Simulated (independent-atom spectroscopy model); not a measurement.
Calculated for a thin film: kinematic factor at the mean atomic weight, Rutherford cross section in the laboratory frame with L'Ecuyer screening, area = atoms × cross section. Energy loss, isotope splitting and nuclear resonances are left out, resolution is ideal, and atoms about as light as the ion give no peak. Conditions: 2 MeV ⁴He ions, scattering angle 170°.

**Question.** Which composition gives this spectrum?

```tsv
energy (keV)	relative intensity
1131	1.8
1472	16.7
1830	100.0
```

In this model the signal per atom, relative to the largest, is 0.0368 for the peak at 1131, 0.111 for the peak at 1472, 1.00 for the peak at 1830.

A. HfCrSi
B. Hf₂Cr₄Si₅
C. Hf₂Cr₃Si₃
D. Hf₂Cr₃Si

**Answer.** D. Assignments: 1131 Si, 1472 Cr, 1830 Hf. Intensity over signal per atom gives Si 1.8/0.0368 ≈ 50, Cr 16.7/0.111 ≈ 150, Hf 100.0/1.00 ≈ 100, in the ratio 1 : 3 : 2.
